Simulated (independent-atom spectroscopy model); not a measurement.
## X-ray reflectivity of V / SiO₂

Model calculation of the specular X-ray reflectivity by Parratt recursion with Névot-Croce roughness and Henke factors; no beam divergence or background; θ is the grazing angle of incidence, not 2θ. Photon energy 8047.8 eV; layers from the top.

```
layer  density (g/cm³)  thickness (nm)  roughness of its top (nm)
    V             5.84            33.7                        0.8
 SiO₂              2.2       substrate                       0.48
```

(θ (°), log₁₀ R): (0.080, -0.02), (0.110, -0.03), (0.140, -0.04), (0.170, -0.05), (0.200, -0.06), (0.230, -0.08), (0.260, -0.10), (0.290, -0.15), (0.320, -0.25), (0.350, -0.65), (0.380, -0.83), (0.410, -1.27), (0.440, -1.49), (0.470, -1.36), (0.500, -1.89), (0.530, -2.11), (0.560, -1.79), (0.590, -2.05), (0.620, -2.81), (0.650, -2.35), (0.680, -2.21), (0.710, -2.62), (0.740, -3.35), (0.770, -2.68), (0.800, -2.59), (0.830, -3.06), (0.860, -3.83), (0.890, -3.03), (0.920, -2.93), (0.950, -3.38), (0.980, -4.41), (1.010, -3.40), (1.040, -3.24), (1.070, -3.61), (1.100, -5.11), (1.130, -3.80), (1.160, -3.54), (1.190, -3.82), (1.220, -5.23), (1.250, -4.26), (1.280, -3.85), (1.310, -4.01), (1.340, -4.98), (1.370, -4.80), (1.400, -4.17), (1.430, -4.22), (1.460, -4.87), (1.490, -5.47), (1.520, -4.53), (1.550, -4.44), (1.580, -4.88), (1.610, -6.02), (1.640, -4.92), (1.670, -4.70), (1.700, -4.96), (1.730, -5.86), (1.760, -5.34), (1.790, -4.98), (1.820, -5.10), (1.850, -5.71)

The reflectivity stays below one half from 0.35° on. Away from its ends the grid shows 12 minima deeper than 0.02 in log₁₀ R, and log₁₀ R is -5.7 at 1.85°.
